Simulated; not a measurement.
**BiF3-type PaF₃**

The computed numbers are results of PBEsol, scalar-relativistic (collinear spin) in a plane-wave PAW code at 420 eV, 10×10×10 k-mesh, Gaussian smearing of 0.05 eV. The datasets are the program's generated set soft_2.

```cif
data_structure
_symmetry_space_group_name_H-M 'Fm-3m'
_symmetry_Int_Tables_number 225
_cell_length_a 5.7595
_cell_length_b 5.7595
_cell_length_c 5.7595
_cell_angle_alpha 90.000
_cell_angle_beta 90.000
_cell_angle_gamma 90.000
_cell_volume 191.06
loop_
_atom_site_label
_atom_site_type_symbol
_atom_site_symmetry_multiplicity
_atom_site_Wyckoff_symbol
_atom_site_fract_x
_atom_site_fract_y
_atom_site_fract_z
_atom_site_occupancy
Pa1 Pa 4 a 0.00000 0.00000 0.00000 1
F1 F 4 b 0.50000 0.00000 0.00000 1
F2 F 8 c 0.25000 0.75000 0.75000 1
```

The cell came from substitution into a structure type; whether the compound takes it is for experiment to say.

Magnetic state: ferromagnetic, site spin moments Pa 1.58 μB.

The cell above was scaled in volume, its shape and atoms being fixed by the lattice's symmetry. Energies are counted from the cell above.

Cell and atoms are those of this level's equilibrium.

```
V (Å³/atom)  ΔE (meV/atom)  P (GPa)  largest moment (μB)
      11.46            9.4      6.5                 1.55
      11.70            2.3      3.1                 1.56
      11.94            0.0      0.0                 1.58
      12.18            2.1     -2.8                 1.59
      12.42            8.1     -5.2                 1.60
```

Question: What do the points give for the equilibrium volume, the bulk modulus and its pressure derivative (third-order Birch–Murnaghan)?

Answer: V0 = 11.94 Å³/atom, B0 = 146 GPa, B0′ isn't fixed: the energies give 4.0, and a fit of the pressures differs by over 0.35.

B0·V0 = 145.7 GPa × 11.94 Å³ = 10.86 eV/atom sets the scale: near the minimum ΔE ≈ ½ B0 V0 x², with x = V/V0 − 1, and a pressure of 1.5 GPa squeezes the volume by about 1 %. At the ends of the curve: x = −4.0 % predicts 8.7 meV/atom and the run gives 9.4; x = +4.0 % predicts 8.6 meV/atom and the run gives 8.1. Compression costs more and expansion less than the parabola says, since the crystal stiffens as it shrinks; B0′ measures that.

No spin–orbit coupling, a notable omission for heavy elements. Site moments are of spin, integrated over atomic spheres. No antiparallel order was tried. The run is a metal.

Time and hardware: 5 of the runs behind this (inputs of 4 atoms) took 13 to 18 s of wall time each (median 14 s), on 4 threads (processor not recorded). The program was a development build.
